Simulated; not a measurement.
# NaTl and the effect of the functional

```
Tl Na
1.0
     0.00000    3.73100    3.73100
     3.73100    0.00000    3.73100
     3.73100    3.73100    0.00000
Tl Na
2 2
Direct
  0.75000 0.75000 0.75000
  0.50000 0.50000 0.50000
  0.00000 0.00000 0.00000
  0.25000 0.25000 0.25000
```

Kept alike: task band structure; k mesh 6 × 6 × 6; occupations fermi-dirac, width 0.05 eV; no spin polarisation. Program: an electronic-structure code, all-electron LAPW, scalar-relativistic. The mesh is that of the run's cell of 4 atoms. No spin-orbit coupling.

```csv
functional,pressure (GPa)
LDA,-1.41
PBEsol,0.18
r2SCAN,0.35
```

Pressure is positive in compression. For a metal such a mesh leaves the last digits unconverged.

The pressure runs from -1.41 (LDA) to 0.35 GPa (r2SCAN).

Timing: 3 timed runs behind this (inputs of 4 atoms) needed 17 to 19 s of wall time each, on 2 threads of Arm Neoverse V2. The hosts were shared with other jobs. The program was a development build.
